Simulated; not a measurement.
NbGa$_{3}$:
```xyz
4
Lattice="-1.8686 1.8686 4.3050 1.8686 -1.8686 4.3050 1.8686 1.8686 -4.3050" Properties=species:S:1:pos:R:3 pbc="T T T"
Nb     0.0000     0.0000     0.0000
Ga     0.0000     0.0000     4.3050
Ga     0.0000     1.8686     2.1525
Ga     1.8686     0.0000     2.1525
```

Relaxed with LDA.

### Question
Decompose the optical modes at the zone centre into irreducible representations, and say which are infrared and Raman allowed.

### Answer
Point group 4/mmm: Γ_opt = 2A2u + B1g + Eg + 2Eu. Infrared: A2u, Eu. Raman: B1g, Eg.

### Question
Assign frequencies (DFPT, plane-wave PAW LDA).

### Answer
A2u 87, Eu 117, B1g 157, Eg 202, A2u 219, Eu 256 cm⁻¹.

Subscripts of B labels follow the axes of the standard setting.

Space group I4/mmm. The first step of the workflow began from a Materials Project structure, measured or hypothetical; the Crystallography Open Database files this formula in space group No. 139, but the cells were not matched. Whether it is the stable phase at ambient conditions was not checked. The cell was relaxed with LDA under the symmetry of its start; of distortions, only those at the zone centre were tested. The run is not spin-polarised. As this level gives no gap, phonon frequencies hold no LO–TO term and depend on the k-mesh and smearing (Fermi–Dirac, 0.1 eV here).

Potentials: the later of the program's two PAW sets.
